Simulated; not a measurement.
The cell whose phonons are given is a generated cell of Al2Cu: the first start was made by placing the elements on the sites of a structure type, and the end was not matched to a known phase here, so it may be hypothetical. Known forms of Al2Cu include space group No. 140.

Phonons of a relaxed structure of Al$_{2}$Cu by density-functional perturbation theory (low response-accuracy setting, no LO–TO term) at Γ and zone-boundary points with q components 0 or ½ of the primitive reciprocal vectors. These are r2SCAN (plane waves to 500 eV, PAW, scalar-relativistic) values and carry that method's errors. Γ-centred k-mesh 12×12×12, Fermi–Dirac smearing 0.05 eV. The values are rounded to 5 cm⁻¹; in metals and narrow-gap cells they move by 10 % and more with mesh and smearing.

```xyz
3
Lattice="0.0000 2.8673 2.8673 2.8673 0.0000 2.8673 2.8673 2.8673 0.0000" Properties=species:S:1:pos:R:3 pbc="T T T"
Cu     0.0000     0.0000     0.0000
Al     1.4336     1.4336     1.4336
Al     4.3009     4.3009     4.3009
```

Space group Fm-3m (No. 225), AFLOW prototype AB2_cF12_225_a_c (C1, as in CaF2).

```
q                  wavenumbers (cm⁻¹; i marks imaginary)
-----------  -------------------------------------------
Γ                             0 (×3), 270 (×3), 285 (×3)
L (½, 0, 0)  115 (×2), 205, 260 (×2), 280, 290, 295 (×2)
X (½, ½, 0)  160 (×2), 205 (×2), 205, 210, 300, 325 (×2)
```

Q: What do these wavenumbers say about the structure?

A: No instability shows at these points (nothing beyond 15i cm⁻¹, the threshold used here). Other wavevectors were not sampled, so this does not prove stability.

No spin polarisation in the result.
